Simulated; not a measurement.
NbN:
```xyz
2
Lattice="2.9350 0.0000 0.0000 -1.4675 2.5418 0.0000 0.0000 0.0000 2.8566" Properties=species:S:1:pos:R:3 pbc="T T T"
Nb     1.4675     0.8473     1.4283
N      0.0000     1.6945     0.0000
```

Relaxed with PBEsol.

Problem. Map the electron localisation function on the plane through (0.667, 0.333, 0.500) spanned by u = [0, 0, 1] and v = [1, -1, 0] in lattice vectors, from PBEsol (plane waves, PAW).

Solution. x is the fraction of u, y of v (the angle between them is 90°; rows are the nearest grid lines); atoms in the plane: Nb at (0.00, 0.00), N at (0.50, 0.67).
```
| :#@@*:::::*@@#: |
|-+%@%+:.:.:+%@%+-|
|%%@%*-.:::.-*%@%%|
|@@%*-.:=+=:.-*%@@|
|#*=:.-*%%%*-.:=*#|
|:...=#@@@@@#=...:|
| .-*@@%+-+%@@*-. |
|..=#@@*. .*@@#=..|
|..=#@@#: :#@@#=..|
|..-*@@%*+*%@@*-..|
|..:+#@@@@@@@#+:..|
|:::-+#%@@@%#+-:::|
|--::-=+***+=-::--|
|+==-::::-::::-==+|
|#*+=:.     .:=+*#|
|%%*=:.     .:=*%%|
|%%#+:.     .:+#%%|
|#*+-:.     .:-+*#|
|=-:.         .:-=|
|#*=:    .    :=*#|
|@@%+:  ...  :+%@@|
|%%@%*:.....:*%@%%|
|:=%@%+:.:.:+%@%=:|
| :#@@*:::::*@@#: |
```
Scale: ten equal steps from 0.048 (start of ' ') to 0.828 (end of '@'), in the order ' .:-=+*#%@'; x runs from 0.000 to 1.00, y from 0.000 (bottom) to 1.00 (top).

The density is the valence pseudo-density with augmentation charge, so density and ELF within about 1 Å of a nucleus are not all-electron values.

Space group P-6m2. The workflow started from a Materials Project entry (that database holds measured and hypothetical structures alike); the Crystallography Open Database files this formula in space group No. 187, but the cells were not matched. It is not the phase usual at ambient conditions (space group No. 225). The cell was relaxed with PBEsol under the symmetry of its start; whether a distortion lowers the energy is not shown. No spin polarisation was allowed.

Potentials: the later of the program's two PAW sets.
